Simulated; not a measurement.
Given:

MgTe:
```yaml
crystal:
  lattice:
    - [4.60868, 0.00000, 0.00000]
    - [-2.30434, 3.99123, 0.00000]
    - [0.00000, 0.00000, 7.49841]
  atoms:
    - { symbol: Mg, position: [0.33333, 0.66667, 0.99676] }
    - { symbol: Mg, position: [0.66667, 0.33333, 0.49676] }
    - { symbol: Te, position: [0.33333, 0.66667, 0.37324] }
    - { symbol: Te, position: [0.66667, 0.33333, 0.87324] }
```

This is the PBE-relaxed structure.

Q: All from PBE in a plane-wave PAW code, unless another level is named. Predict the formation energy from the elements (no fitted shifts).

A: -85 kJ/mol-atom.

Q: Give the band gap.

A: 2.37 eV (direct).

Q: Give the valence-band maximum.

A: at Γ.

Space group P6_3mc (wurtzite). Symmetry was held in the PBE relaxation. The references are the lowest solids computed at this level, not always the standard phases. Spin–orbit coupling is left out wherever it is not named.

Potentials: the later of the program's two PAW sets.
